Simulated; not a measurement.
In plane-wave PAW PBEsol, Eu in the hexagonal phase (P6_3/mmc; Eu on 2d) relaxes to a = 3.794 Å, c = 6.093 Å.

Electronic character: metallic (no gap). The magnetic state found is ferromagnetic. The net moment is 7.53 μB per atom.

The first step of the workflow began from a Materials Project structure, measured or hypothetical; the Crystallography Open Database copy checked does not list it. It is not the phase usual at ambient conditions (space group No. 229). The PBEsol relaxation kept the symmetry of its start; its stability against distortions is not shown here. Spin order of the final state: ferromagnetic, chosen from 5 collinear starts compared on coarse meshes (ties went to the first, and starts can fall back to one state), not a proven ground state. The 4f shell is in the valence, and the state reached may lie above the lowest one. No Hubbard U is applied. Axis ratios of metals converge slowly with the k-mesh, so a and c are less sure than the volume. Spin–orbit coupling is left out wherever it is not named.

Potentials: the earlier of the program's two PAW sets. The files were generated under PBE; for other functionals the program regenerates the frozen cores, and for LDA and PBEsol the local potential too.
